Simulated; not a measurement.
A starting guess for ScSnCN:

```
CELL_PARAMETERS angstrom
      3.56822     0.00000     0.00000
     -1.78411     3.09017     0.00000
      0.00000     0.00000     5.80160
ATOMIC_POSITIONS crystal
  Sc 0.33333 0.66667 0.50716
  Sn 0.66667 0.33333 0.99731
  C  0.33333 0.66667 0.10860
  N  0.66667 0.33333 0.63692
```

**Question.** What pressure and largest force component does DFT-r²SCAN with PAW potentials find here?

**Answer.** -4.6 GPa and 1.98 eV/Å.

**Question.** Cell and atoms are relaxed under the start's symmetry. What changes?

**Answer.** The volume shrinks by 5.0 % and the energy changes by -61 meV/atom; space group P3m1. Structure at the end of this first relaxation, on a coarse k-mesh:
```
CELL_PARAMETERS angstrom
      3.58329     0.00000     0.00000
     -1.79164     3.10322     0.00000
      0.00000     0.00000     5.46589
ATOMIC_POSITIONS crystal
  Sc 0.33333 0.66667 0.52513
  Sn 0.66667 0.33333 0.00569
  C  0.33333 0.66667 0.11026
  N  0.66667 0.33333 0.60891
```

The start of the workflow was typed in or built on a structure type; neither database checked (COD, Materials Project) lists it. Whether it is the stable phase at ambient conditions was not checked. Symmetry was held in the r²SCAN relaxation; its stability against distortions is not shown here. No spin polarisation was allowed. Spin–orbit coupling is left out wherever it is not named.

Potentials: the earlier of the program's two PAW sets. The files were generated under PBE; for other functionals the program regenerates the frozen cores, and for LDA and PBEsol the local potential too.
